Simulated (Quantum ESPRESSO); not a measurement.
```yaml
crystal:
  lattice:
    - [3.34809, 0.00000, 0.00000]
    - [0.00000, 3.34809, 0.00000]
    - [0.00000, 0.00000, 3.23995]
  atoms:
    - { symbol: H, position: [0.33467, 0.33467, 0.32559] }
    - { symbol: H, position: [0.16533, 0.83467, 0.82559] }
    - { symbol: H, position: [0.66533, 0.66533, 0.32559] }
    - { symbol: H, position: [0.83467, 0.16533, 0.82559] }
    - { symbol: O, position: [0.00000, 0.00000, 0.02117] }
    - { symbol: O, position: [0.50000, 0.50000, 0.52117] }
```
The cell was made here from a computed Materials Project entry: O5 and its equivalents moved by 0.04 Å along (0.00, 0.00, 1.00), space group kept. The parent is H2O in P4₂nm; whether this form has been observed was not checked. Stability against distortions was not tested.

A lattice sum over point charges, one formal value an element (H +1, O -2), with no Sternheimer factor, costs far less than a self-consistent run. Taken along the main axis of each site's self-consistent tensor, it gives:

```csv
site,"V along that axis, point charges (a.u.)"
"H (atoms 1, 2, 3, 4)",-0.594
"O (atoms 5, 6)",-0.251
```

### Question
How do the values of a PBE PAW density (pw.x of a modified build of Quantum ESPRESSO, JTH datasets) with the all-electron reconstruction of Petrilli and co-workers compare?

### Answer
```
site  Vzz, PAW (a.u.)  PAW over point charges
----  ---------------  ----------------------
H               0.290                    -0.5
O              -1.309                     5.2
```
Along that axis the sign differs on H.  Cores are frozen. Against all-electron runs on small test molecules, this scheme's |Vzz| missed by −3 to +1 % on H, −2 to +6 % on O.
